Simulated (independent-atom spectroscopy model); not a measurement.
Photoelectron survey of ThCo₅

Material: ThCo₅, density 10.098 g/cm³ (from a cell in the Crystallography Open Database). Peak areas are calculated for a homogeneous solid (computed cross sections, dipole angular factors, TPP-2M paths, tabulated binding energies of the elements, no chemical shifts). The TPP-2M gap parameter is set to 0, which shortens the paths if the solid is an insulator. At this photon energy non-dipole terms are ignored and TPP-2M is extrapolated. Listed are full shells bound by more than 14 eV, with kinetic energy above 150 eV and area above 1 % of the strongest (a doublet is listed only if both partners pass the cuts on binding and kinetic energy, and then whole if its stronger partner passes 1 %); Auger lines and the 2s levels of N, O and F are left out, and shallow levels are bands in real solids.

Conditions: photon energy 9251.7 eV, 60° between source and analyser.

| binding energy (eV) | assignment | relative intensity |
| --- | --- | --- |
| 58.9 | Co 3p3/2 | 1.6 |
| 59.9 | Co 3p1/2 | 0.85 |
| 85.4 | Th 5d5/2 | 2.6 |
| 92.5 | Th 5d3/2 | 2.0 |
| 101.0 | Co 3s | 4.4 |
| 182.0 | Th 5p3/2 | 4.0 |
| 229.0 | Th 5p1/2 | 2.3 |
| 290.0 | Th 5s | 2.0 |
| 333.1 | Th 4f7/2 | 2.2 |
| 342.4 | Th 4f5/2 | 1.8 |
| 675.2 | Th 4d5/2 | 13.1 |
| 712.1 | Th 4d3/2 | 10.3 |
| 778.1 | Co 2p3/2 | 11.3 |
| 793.2 | Co 2p1/2 | 6.1 |
| 925.1 | Co 2s | 28.2 |
| 966.4 | Th 4p3/2 | 16.0 |
| 1168.0 | Th 4p1/2 | 8.7 |
| 1330.0 | Th 4s | 6.8 |
| 3332.0 | Th 3d5/2 | 45.8 |
| 3491.0 | Th 3d3/2 | 35.0 |
| 4046.0 | Th 3p3/2 | 42.9 |
| 4830.0 | Th 3p1/2 | 19.6 |
| 5182.0 | Th 3s | 12.8 |
| 7709.0 | Co 1s | 100.0 |

Question: How do the shares of the listed intensity compare with the atomic fractions?

Answer: Th: 59.9 % of the intensity, 16.7 % of the atoms; Co: 40.1 % of the intensity, 83.3 % of the atoms. Subshell cross sections and mean free paths differ from peak to peak.
